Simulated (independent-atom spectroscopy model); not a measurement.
# X-ray fluorescence of SnWO₄

Material: SnWO₄, density 7.088 g/cm³ (from a DFT-relaxed cell). Simulated primary fluorescence of a thick homogeneous sample (Sherman equation, xraylib cascade cross sections); no secondary enhancement or detector response. Only a fixed set of main lines is modelled (Kα, Kβ; from Sc Lℓ, Lη, Lα, Lβ1-4,6,15, Lγ1-3; from Gd Mα and Mβ, which are rough), and Siegbahn partners within 80 eV are merged at their weighted mean. Lines under 1 keV or 0.3 % are left out.

Conditions: 8.048 keV photons, incidence 60°, take-off 40° from the surface.

| energy (keV) | assignment | relative intensity | depth (μm) |
| --- | --- | --- | --- |
| 1.773 | W Mα1,2 | 20.9 | 0.57 |
| 1.834 | W Mβ | 6.0 | 0.49 |
| 3.045 | Sn Lℓ | 2.9 | 0.71 |
| 3.272 | Sn Lη | 1.3 | 0.83 |
| 3.443 | Sn Lα1,2 | 100.0 | 0.93 |
| 3.663 | Sn Lβ1 | 57.1 | 1.1 |
| 3.734 | Sn Lβ3,4 | 26.1 | 1.1 |
| 3.792 | Sn Lβ6 | 0.93 | 1.1 |
| 3.905 | Sn Lβ2,15 | 15.4 | 1.2 |
| 4.132 | Sn Lγ1 | 6.9 | 1.1 |
| 4.376 | Sn Lγ2,3 | 5.0 | 1.1 |

The depth is the 1/e sampling depth of each line in this geometry.

No peak is listed for O: its lines are not excited, lie outside the range or fall under the cut.
